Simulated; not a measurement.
ScP$_{4}$Si$_{2}$:
```
CELL_PARAMETERS angstrom
      3.58575     0.00000     0.00000
     -1.79288     3.10535     0.00000
      0.00000     0.00000    45.00000
ATOMIC_POSITIONS crystal
  P  0.33333 0.66667 0.39356
  Si 0.66667 0.33333 0.41553
  P  0.66667 0.33333 0.46494
  Sc 0.00000 0.00000 0.50000
  P  0.33333 0.66667 0.53506
  Si 0.33333 0.66667 0.58447
  P  0.66667 0.33333 0.60644
```
Free-standing layer in the xy plane with vacuum along z and no interaction between images.

In-plane strain on the PBE-relaxed layer, atoms relaxed; DFT-PBE with PAW potentials. Equal strain along x and y keeps the space group, and strain along x alone lowers it to C2/m. Each relaxation kept the symmetry and size of its strained cell, so buckling under compression is not allowed; words on stability below refer to the unstrained layer.

| strain x / y (%) | ΔE (meV/atom) | tension xx (N/m) | tension yy (N/m) | thickness (Å) | work function (eV) |
|---|---|---|---|---|---|
| -4 / -4 | … | … | … | … | … |
| -2 / -2 | 8.6 | -4.51 | -4.51 | 9.68 | 5.43 |
| -1 / 0 | 0.8 | -1.57 | -0.59 | 9.60 | 5.54 |
| 0 / 0 | 0.0 | 0.00 | 0.00 | 9.58 | 5.58 |
| 1 / 0 | 0.7 | 1.41 | 0.61 | 9.55 | 5.61 |
| 2 / 2 | 7.9 | 3.85 | 3.85 | 9.48 | 5.72 |
| 4 / 4 | … | … | … | … | … |

Q: What belongs in the gaps?

A: 
- -4 / -4, ΔE (meV/atom): 35.7
- -4 / -4, tension xx (N/m): -9.70
- -4 / -4, tension yy (N/m): -9.70
- -4 / -4, thickness (Å): 9.78
- -4 / -4, work function (eV): 5.28
- 4 / 4, ΔE (meV/atom): 30.5
- 4 / 4, tension xx (N/m): 7.08
- 4 / 4, tension yy (N/m): 7.08
- 4 / 4, thickness (Å): 9.39
- 4 / 4, work function (eV): 5.85

Space group P-3m1 (MA2Z4 (octahedral core, outer Z over the far inner Z)-type). The layer was typed in or built on a layer type; whether it exists free-standing was not checked. The PBE relaxation kept the symmetry of its start; whether a distortion lowers the energy is not shown. The workflow began spin-polarised and lost its moments. The cell computed holds one Sc atom, so no antiferromagnetic order was within reach.

Potentials: the later of the program's two PAW sets.
